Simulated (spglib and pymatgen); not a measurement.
Space group P-3m1 (No. 164); a = b = 3.811 Å, c = 6.400 Å, α = β = 90.00°, γ = 120.00°

| atom | site | symmetry | x | y | z |
|---|---|---|---|---|---|
| Zr | 1a | -3m. | 0.0000 | 0.0000 | 0.0000 |
| Se | 2d | 3m. | 0.3333 | 0.6667 | 0.2441 |

All Zr atoms are moved by 0.15 Å along [111], the rest is kept.

Q: Give the symmetry of the changed crystal and its independent sites.

A: Triclinic, point group 1 (order 1, from 12), Pearson symbol aP3. Geometry alone; nothing is said of energy. Sites in one of the equivalent settings:

Space group P1 (No. 1); a = b = 3.8112 Å, c = 6.3999 Å, α = β = 90.00°, γ = 120.00°

```tsv
atom	site	symmetry	x	y	z
Zr	1a	1	0.0201	0.0201	0.0201
Se	1a	1	0.6667	0.3333	0.7559
Se	1a	1	0.3333	0.6667	0.2441
```

Coordinates from mp-2076 of the Materials Project (computed, not measured). Worked out with spglib and pymatgen to 0.01 Å.
